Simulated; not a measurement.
SiBW:
```yaml
crystal:
  lattice:
    - [1.57094, -6.68285, 0.00000]
    - [1.57094, 6.68285, 0.00000]
    - [0.00000, 0.00000, 3.13347]
  atoms:
    - { symbol: Si, position: [0.70305, 0.29695, 0.25000] }
    - { symbol: Si, position: [0.29695, 0.70305, 0.75000] }
    - { symbol: B, position: [0.46708, 0.53292, 0.75000] }
    - { symbol: B, position: [0.53292, 0.46708, 0.25000] }
    - { symbol: W, position: [0.10291, 0.89709, 0.75000] }
    - { symbol: W, position: [0.89709, 0.10291, 0.25000] }
```

Relaxed with r²SCAN.

Q: Give the Bader charges and basin volumes of the independent atoms, r²SCAN in a plane-wave PAW code.

A: 

```json
[
 {"atom": "Si1", "Bader charge (e)": "+0.08", "Bader volume (Å³)": "11.5"},
 {"atom": "B3", "Bader charge (e)": "-0.69", "Bader volume (Å³)": "8.0"},
 {"atom": "W5", "Bader charge (e)": "+0.61", "Bader volume (Å³)": "13.4"}
]
```

Space group Cmcm. The start of the workflow was typed in or built on a structure type; neither database checked (COD, Materials Project) lists it. Whether it is the stable phase at ambient conditions was not checked. Symmetry was held in the r²SCAN relaxation; whether a distortion lowers the energy is not shown. The run is not spin-polarised. Scalar-relativistic: spin–orbit coupling is off unless named, which matters more the heavier the elements.

Potentials: the earlier of the program's two PAW sets. The files were generated under PBE; for other functionals the program regenerates the frozen cores, and for LDA and PBEsol the local potential too.
